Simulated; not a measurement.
An input and the part of its output that reports the observables at the nuclei.

The cell is a structure deposited in the COD, relaxed with PBE at fixed cell and then changed (volume scaled by 0.96, ions relaxed).

```yaml
crystal:
  lattice:
    - [3.7594936861, 0.0, 0.0]
    - [-1.879746843, 3.2558170375, 0.0]
    - [0.0, 0.0, 6.0530709152]
  atoms:
    - { symbol: Sn, position: [0.0, 0.0, 0.0] }
    - { symbol: Se, position: [0.3333333333, 0.6666666667, 0.2617028904] }
    - { symbol: Se, position: [0.6666666667, 0.3333333333, 0.7382971096] }
kpoints:
  mp_grid: { grid: [13, 13, 7] }
scf:
  occupations: { method: fermi_dirac, width: 0.02 }
hamiltonian:
  xc: pbe
  pseudopotentials: { kind: paw }
output:
  forces: true
  stress: true
  populations: true
  efg: { quadrupole_moments_barn: { Sn: -0.132 }, contact_densities: true }
relax:
  f_tol: 0.02
  max_steps: 60
```

The quadrupole moment typed for Sn is that of the 23.9 keV Mössbauer state of ¹¹⁹Sn; the ground state has I = 1/2 and no quadrupole moment.

```sh
dft run input.yaml --threads 1 --pin off --max-ram 3072MiB --backend cpu --events-out ev --progress --plain --runs-dir out
```

The run relaxes the ions first, and the block belongs to the relaxed positions.

Of the output, the block on the nuclei alone is shown; the set-up, the SCF iterations, energies, forces and stress are cut.

```
--- PAW observables at the nuclei: V_zz in 10²¹ V/m², potentials from the cell's mean, atoms counted from 1 ---
  atom   1  Sn V_zz =    -0.274341   η = 0.0000   by run symmetry: allowed   C_q = +0.8756 MHz
            electrostatic potential = -8171.326424 V   contact ρ = 1236329.318707 e/Å³
  atom   2  Se V_zz =    -2.462017   η = 0.0000   by run symmetry: allowed
            electrostatic potential = -4711.758915 V   contact ρ = 262892.377582 e/Å³
  atom   3  Se V_zz =    -2.462017   η = 0.0000   by run symmetry: allowed
            electrostatic potential = -4711.758915 V   contact ρ = 262892.377582 e/Å³
```

The relaxation (4 steps) took 45 s of wall time (45 s of CPU time) and 0.54 GiB at its peak, on 1 thread of Arm Neoverse V2 (aarch64; 8 cores open to the job, memory cap 3.0 GiB, no GPU), a shared host with a load of 0.8 a core.

Without spin–orbit coupling (the program notes it for Sn) the gradients can shift by some per cent, and by up to a factor of two, as the program warns. With a gap of 0.5 eV on this mesh, the gradients can still move by some per cent as the k-mesh gets denser.
